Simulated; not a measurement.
A starting guess for LiH:

```
CELL_PARAMETERS angstrom
      0.00000     2.03675     2.03675
      2.03675     0.00000     2.03675
      2.03675     2.03675     0.00000
ATOMIC_POSITIONS crystal
  Li 0.00000 0.00000 0.00000
  H  0.50000 0.50000 0.50000
```

Question: What pressure does the unnamed program at the PBEsol level (PAW) find here?

Answer: -2.3 GPa.

Question: Cell and atoms are relaxed under the start's symmetry. What changes?

Answer: The volume shrinks by 6.7 % and the energy changes by -4 meV/atom; space group Fm-3m. Structure at the end of this first relaxation, on a 10×10×10 k-mesh:
```
CELL_PARAMETERS angstrom
      0.00000     1.99040     1.99040
      1.99040     0.00000     1.99040
      1.99040     1.99040     0.00000
ATOMIC_POSITIONS crystal
  Li 0.00000 0.00000 0.00000
  H  0.50000 0.50000 0.50000
```

The cell was relaxed with PBEsol under the symmetry of its start.

Potentials: the later of the program's two PAW sets.
